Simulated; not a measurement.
A run. Input:

Input:
```yaml
crystal:
  lattice:
    - [-1.7365348282, 1.7365348282, 1.7365348282]
    - [1.7365348282, -1.7365348282, 1.7365348282]
    - [1.7365348282, 1.7365348282, -1.7365348282]
  atoms:
    - { symbol: Li, position: [0.0, 0.0, 0.0] }
kpoints:
  mp_grid: { grid: [16, 16, 16] }
hamiltonian:
  xc: r2scan
  pseudopotentials: { paw: { folder: ./paw }, kind: paw }
scf:
  occupations: { method: gaussian, width: 0.1 }
relax:
  f_tol: 0.002
  max_steps: 60
  cell: { stress_tol: 0.008 }
output: { eigenvalues: true }
```

Output (shortened):

```
Pseudopotential: Li, paw, valence charge 3
Functional definition: r2SCAN
Crystal: 1 atoms, lattice volume = 20.946 Å³
Basis set: ecut = 500 eV, 555 PW (Γ), exchange–correlation on 96×96×96 points (64 copies of the dense FFT grid, shifted against one another)
Bands: 6, of which v1, the nominal top of the filled ones, is band 2 counted from 1 (1 counted from 0)
Symmetry: 48 space group operations
Space group: Im-3m (ITA 229), of the structure as read, at distance tolerance 2.8e-5 Å
k-points: 145 of 4096
iter 1 solved again at ethr=1.30e-4 eV; its pass at ethr=3.10e-3 eV (dr2=3.90e-3 eV) is discarded
SCF iter   1: F=—  HF=-205.119912 eV  |F-HF|=—  |Δ(HF+E_count)|=         —  Δρ=3.96e-3  dr2=3.89e-3  dr2_τ=2.37e-4  ethr=1.30e-4  ⟨swp⟩=1.0  Hψ=9018  notcnv=0
preconditioner: auto → none
SCF iter   2: F=—  HF=-205.133806 eV  |F-HF|=—  |Δ(HF+E_count)|=   1.39e-2  Δρ=2.07e-3  dr2=1.04e-3  dr2_τ=3.44e-6  ethr=1.30e-4  ⟨swp⟩=3.0  Hψ=1752  notcnv=0
SCF iter   3: F=—  HF=-205.135102 eV  |F-HF|=—  |Δ(HF+E_count)|=   1.30e-3  Δρ=8.32e-5  dr2=1.61e-6  dr2_τ=2.67e-7  ethr=3.46e-5  ⟨swp⟩=2.0  Hψ=1015  notcnv=0
SCF iter   4: F=—  HF=-205.135105 eV  |F-HF|=—  |Δ(HF+E_count)|=   2.44e-6  Δρ=1.65e-5  dr2=1.48e-8  dr2_τ=1.96e-9  ethr=3.33e-9  ⟨swp⟩=5.8  Hψ=5034  notcnv=0
SCF iter   5: F=-205.135105 eV  HF=-205.135105 eV  |F-HF|=2.43e-10  |Δ(HF+E_count)|=   7.84e-8  Δρ=1.69e-6  dr2=4.39e-10  dr2_τ=1.68e-11  ethr=4.93e-10  ⟨swp⟩=1.0  Hψ=2399  notcnv=0
SCF 1 converged in 5 iterations: F = -205.135105 eV  dr2 = 4.39e-10
relax step   1: F+E_penalty+E_count = -205.13510475 eV  Δ(F+E_penalty+E_count) = +0.000e0 eV  max|allowed force component| = 0.000e0 eV/Å  Δτ_max = 0.0000 Å  P = +0.034 GPa  Ω = 20.946 Å³  (5 SCF iters, dr2 threshold 1.00e-7 eV, accepted)
Crystal: 1 atoms, lattice volume = 20.970 Å³
iter 1 solved again at ethr=1.32e-10 eV; its pass at ethr=3.10e-3 eV (dr2=3.96e-9 eV) is discarded
SCF iter   1: F=—  HF=-205.135108 eV  |F-HF|=—  |Δ(HF+E_count)|=         —  Δρ=5.42e-6  dr2=3.75e-9  dr2_τ=5.27e-8  ethr=1.32e-10  ⟨swp⟩=2.0  Hψ=8815  notcnv=0
preconditioner: auto → none
SCF iter   2: F=-205.135109 eV  HF=-205.135108 eV  |F-HF|=3.07e-9  |Δ(HF+E_count)|=   4.80e-7  Δρ=2.99e-6  dr2=1.42e-9  dr2_τ=4.43e-11  ethr=9.60e-11  ⟨swp⟩=2.1  Hψ=2645  notcnv=0
SCF 2 converged in 2 iterations: F = -205.135109 eV  dr2 = 1.42e-9
relax step   2: F+E_penalty+E_count = -205.13510850 eV  Δ(F+E_penalty+E_count) = -3.750e-6 eV  max|allowed force component| = 0.000e0 eV/Å  Δτ_max = 0.0000 Å  P = +0.019 GPa  Ω = 20.970 Å³  energy of the carried Pulay correction = -1.942e-7 eV  (2 SCF iters, …
Crystal: 1 atoms, lattice volume = 21.000 Å³
iter 1 solved again at ethr=5.93e-10 eV; its pass at ethr=3.10e-3 eV (dr2=1.78e-8 eV) is discarded
SCF iter   1: F=—  HF=-205.135109 eV  |F-HF|=—  |Δ(HF+E_count)|=         —  Δρ=9.49e-6  dr2=1.71e-8  dr2_τ=7.95e-8  ethr=5.93e-10  ⟨swp⟩=2.1  Hψ=8787  notcnv=0
preconditioner: auto → none
SCF iter   2: F=—  HF=-205.135110 eV  |F-HF|=—  |Δ(HF+E_count)|=   8.98e-7  Δρ=5.25e-6  dr2=5.70e-9  dr2_τ=8.42e-11  ethr=5.70e-10  ⟨swp⟩=2.0  Hψ=1092  notcnv=0
SCF iter   3: F=-205.135110 eV  HF=-205.135110 eV  |F-HF|=1.65e-9  |Δ(HF+E_count)|=   9.08e-9  Δρ=5.57e-7  dr2=5.55e-11  dr2_τ=3.81e-11  ethr=2.95e-11  ⟨swp⟩=1.6  Hψ=2522  notcnv=0
SCF 3 converged in 3 iterations: F = -205.135110 eV  dr2 = 5.55e-11
relax step   3: F+E_penalty+E_count = -205.13511005 eV  Δ(F+E_penalty+E_count) = -1.543e-6 eV  max|allowed force component| = 0.000e0 eV/Å  Δτ_max = 0.0000 Å  P = +0.000 GPa  Ω = 21.000 Å³  energy of the carried Pulay correction = -4.355e-7 eV  (3 SCF iters, …
Crystal: 1 atoms, lattice volume = 21.000 Å³
iter 1 solved again at ethr=2.83e-10 eV; its pass at ethr=3.10e-3 eV (dr2=8.50e-9 eV) is discarded
SCF iter   1: F=—  HF=-205.135110 eV  |F-HF|=—  |Δ(HF+E_count)|=         —  Δρ=5.70e-7  dr2=5.37e-11  dr2_τ=1.94e-11  ethr=2.83e-10  ⟨swp⟩=3.3  Hψ=9954  notcnv=0
preconditioner: auto → none
SCF iter   2: F=—  HF=-205.135110 eV  |F-HF|=—  |Δ(HF+E_count)|=   1.37e-9  Δρ=3.20e-7  dr2=2.03e-11  dr2_τ=1.17e-13  ethr=1.79e-12  ⟨swp⟩=2.0  Hψ=1091  notcnv=0
SCF iter   3: F=-205.135110 eV  HF=-205.135110 eV  |F-HF|=7.39e-13  |Δ(HF+E_count)|=  3.33e-11  Δρ=2.94e-8  dr2=8.07e-14  dr2_τ=2.69e-14  ethr=1.00e-12  ⟨swp⟩=2.3  Hψ=2649  notcnv=0
SCF 4 converged in 3 iterations: F = -205.135110 eV  dr2 = 8.07e-14
relax step   4: F+E_penalty+E_count = -205.13511048 eV  Δ(F+E_penalty+E_count) = -4.353e-7 eV  max|allowed force component| = 0.000e0 eV/Å  Δτ_max = 0.0000 Å  P = +0.000 GPa  Ω = 21.000 Å³  stress off target by 2.92e-4 GPa  SCF on the basis re-selected at …
basis re-selected at this cell: Δ(F+E_penalty+E_count) = -4.353e-7 eV, ΔP =  0.000 GPa vs the last step
SCF converged after 3 iterations
Stability not checked: this state was not tested for a lower state beside it, because too few of the mixer's solves of this state at the end of the SCF gave a …
Free energy (F): -205.135110 eV
Harris-Foulkes:  -205.135110 eV  (|F-HF|=7.39e-13)
Internal energy: -205.132430 eV  (E = F + TS)
E sigma→0 (E₀):  -205.133770 eV
Entropy (-TS):   -0.002680 eV (-2.680 meV/atom)
Fermi energy:    0.932179 eV
--- Per-component energies (eV) ---
  E_band       = -94.948022
  E_kinetic    = 15.556385
  E_local      = -141.205412  (includes V_loc(G=0)·N_el)
  E_nonlocal   = -19.842106
  E_hartree    = 40.761061
  E_xc         = -7.810844
  E_vxc        = -11.056505  (∫ρ·V_xc dr)
  E_paw        = -24.751013  (= ΣΔE_a)
  E_vpaw       = -20.524220  (= ΣTr[D̂ρ^β])
  E_aug_tail   = 0.000144  (compensation charges beyond the density's cutoff)
  E_vtau       = 0.601572  (kinetic-family band-sum trace: ∫τ·v_τ [+ j·A + Jᵃ·Aᵃ] dr)
  E_ewald      = -67.840646
  E_smearing   = -0.002680  (= −TS)
  E_closure    = 0.000000  (closes the sum)
  Σ components = -205.135110   (vs F -205.135110, Δ=0.00e0)
  [band-id]    e_kinetic+e_local+e_nonlocal+2·e_hartree+e_vxc+e_vpaw+e_augmentation_tail+e_vtau = -94.948021   (vs E_band -94.948022, Δ=4.34e-7)
--- Forces (eV/Å), atoms counted from 1 ---
  atom   1  Li     0.00000000     0.00000000     0.00000000
  max |Σ_I F_I| component: 0.0 eV/Å
--- Stress (GPa, compression-positive) ---
        0.000292       0.000000       0.000000
        0.000000       0.000292       0.000000
        0.000000       0.000000       0.000292
  P = ⅓ Tr σ = 0.0003 GPa (0.003 kbar)
--- Band table (eV; the first three rows and the last of 145) ---
  k-point 0: bands = ["-47.2086", "-2.9377", "16.7722", "16.7722", "16.7722", "21.0983"]
  k-point 1: bands = ["-47.2079", "-2.8569", "16.1659", "16.3272", "16.6184", "20.0241"]
  k-point 2: bands = ["-47.2060", "-2.6146", "14.4657", "15.4241", "16.1847", "18.8380"]
  k-point 144: bands = ["-47.1785", "6.9084", "6.9084", "6.9084", "8.9977", "8.9977"]
--- Relaxed structure (3 steps of the walk, 3 accepted, 1 SCFs on fresh bases) ---
  F+E_penalty+E_count = -205.13511048 eV   max|allowed force component| = 0.000e0 eV/Å   (the final SCF, on the basis selected at the relaxed cell)
  cell:  # Å, volume = 21.0002 Å³
    - [-1.7380179602552905, 1.7380179602552905, 1.7380179602552905]
    - [1.7380179602552905, -1.7380179602552905, 1.7380179602552905]
    - [1.7380179602552905, 1.7380179602552905, -1.7380179602552905]
  atoms:
    - { symbol: Li, position: [0.0, 0.0, 0.0] }
```

Cost: about 17 core-seconds (a rough figure) on shared cores.

The cell was relaxed with r²SCAN under the symmetry of its start.

Potentials: the earlier of the program's two PAW sets. The files were generated under PBE; for other functionals the program regenerates the frozen cores, and for LDA and PBEsol the local potential too.

The program is a plane-wave DFT code.
